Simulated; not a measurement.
Does relaxation matter for the field gradients of PtS2?

Start: a structure deposited in the COD (the entry's cell lengths or inner coordinates differ somewhat from later room-temperature determinations), taken as it stands.

```yaml
crystal:
  lattice:
    - [3.54320, 0.00000, 0.00000]
    - [-1.77160, 3.06850, 0.00000]
    - [0.00000, 0.00000, 5.03880]
  atoms:
    - { symbol: Pt, position: [0.00000, 0.00000, 0.00000] }
    - { symbol: S, position: [0.33333, 0.66667, 0.25000] }
    - { symbol: S, position: [0.66667, 0.33333, 0.75000] }
```

Atom numbers follow the list; atoms alike are taken as one site, whose name carries the number of the first.

Level of theory: DFT, PBE, plane waves and PAW, scalar-relativistic, 420 eV cutoff, Γ-centred 9×9×6 k-points, Fermi–Dirac smearing 0.02 eV.

The largest force at the start is 0.33 eV/Å. Relaxing the ions at fixed cell moves them by 0.026 Å at most (atom 2, S) and 0.021 Å rms.

```json
{"site": "Pt", "atom": "1", "moved (Å)": "0.000", "first shell before": "6 S at 2.40 Å", "first shell after": "6 S at 2.39 Å", "V_zz before (10²¹ V/m²)": "9.00", "η before": "0.00"}
{"site": "S", "atom": "2", "moved (Å)": "0.026", "first shell before": "3 Pt at 2.40 Å", "first shell after": "3 Pt at 2.39 Å", "V_zz before (10²¹ V/m²)": "-4.41", "η before": "0.00"}
```

Problem. How do the gradients change?

Solution. 

| site | atom | V_zz after | η after | change of V_zz |
| --- | --- | --- | --- | --- |
| Pt | 1 | 9.08 | 0.00 | +0.08 |
| S | 2 | -5.05 | 0.00 | -0.64 |

The largest change of V_zz is on S, from -4.41 to -5.05. In per cent, |V_zz| changes by +1 on Pt, +14 on S (all sites that start above 0.5).

Spin–orbit coupling is left out, which by the program's warning shifts gradients at and beside heavy atoms such as Pt by some per cent, and by up to a factor of two.
After: At this cell the principal stresses reach 5 GPa in size with PBE, which can matter for small gradients.

Cost: of two timed runs behind this (inputs of 3 atoms), the shorter needed 12 s of wall time and the longer 26 s, on one thread of Arm Neoverse N1. Launch command: `dft run input.yaml --threads 1 --pin off --max-ram 3072MiB --backend cpu --events-out ev --progress --plain --runs-dir out`. The hosts were shared, and the program was a development build.
